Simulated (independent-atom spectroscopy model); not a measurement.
**Pb₂BrOF: ion backscattering**

Material: Pb₂BrOF, density 7.596 g/cm³ (from a DFT-relaxed cell). Calculated for a thin film: kinematic factor at the mean atomic weight, Rutherford cross section in the laboratory frame with L'Ecuyer screening, area = atoms × cross section. Energy loss, isotope splitting and nuclear resonances are left out, resolution is ideal, and atoms about as light as the ion give no peak.

Conditions: 2.3 MeV ⁴He ions, scattering angle 165°.

```tsv
energy (keV)	assignment	relative intensity	kinematic factor	cross section (b/sr)
842	O	0.43	0.3659	0.0572
992	F	0.56	0.4312	0.0752
1889	Br	9.2	0.8211	1.23
2132	Pb	100.0	0.9269	6.71
```

Task: How do the shares of the listed intensity compare with the atomic fractions?

Result: Pb: 90.8 % of the intensity, 40.0 % of the atoms; Br: 8.3 % of the intensity, 20.0 % of the atoms; F: 0.5 % of the intensity, 20.0 % of the atoms; O: 0.4 % of the intensity, 20.0 % of the atoms. The Rutherford cross section grows roughly as Z².
